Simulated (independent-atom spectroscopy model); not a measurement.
X-ray reflectivity of MgF₂ / Cu / Pt / TiN / GaAs

Model calculation of the specular X-ray reflectivity by Parratt recursion with Névot-Croce roughness and Henke factors; no beam divergence or background; θ is the grazing angle of incidence, not 2θ. Photon energy 6930.3 eV; layers from the top.

```tsv
layer	density (g/cm³)	thickness (nm)	roughness of its top (nm)
MgF₂	3.04	28.5	0.15
Cu	8.39	27.4	0.29
Pt	19.7	2.26	0.75
TiN	4.83	10.4	0.75
GaAs	5.32	substrate	0.12
```

```
θ (°)  log₁₀ R
 0.07     0.00
 0.09     0.00
 0.11     0.00
 0.13    -0.01
 0.15    -0.01
 0.17    -0.01
 0.19    -0.01
 0.21    -0.01
 0.23    -0.01
 0.25    -0.02
 0.27    -0.03
 0.29    -0.04
 0.31    -0.12
 0.33    -0.29
 0.35    -0.09
 0.37    -0.07
 0.39    -0.11
 0.41    -0.17
 0.43    -0.17
 0.45    -0.17
 0.47    -0.40
 0.49    -1.00
 0.51    -0.55
 0.53    -0.77
 0.55    -1.01
 0.57    -1.70
 0.59    -1.16
 0.61    -0.76
 0.63    -0.82
 0.65    -1.22
 0.67    -1.60
 0.69    -1.47
 0.71    -1.52
 0.73    -1.33
 0.75    -1.11
 0.77    -1.14
 0.79    -1.50
 0.81    -2.04
 0.83    -1.77
 0.85    -1.64
 0.87    -1.70
 0.89    -1.60
 0.91    -1.48
 0.93    -1.57
 0.95    -1.99
 0.97    -2.50
 0.99    -2.07
 1.01    -1.92
 1.03    -1.99
 1.05    -1.99
 1.07    -1.87
 1.09    -1.91
 1.11    -2.25
 1.13    -2.93
 1.15    -2.51
 1.17    -2.22
 1.19    -2.26
 1.21    -2.37
 1.23    -2.29
 1.25    -2.25
```

The reflectivity stays below one half from 0.47° on. Away from its ends the grid shows 11 minima deeper than 0.02 in log₁₀ R, and log₁₀ R is -2.3 at 1.25°. Above the critical angle this step would barely resolve the fastest fringes.
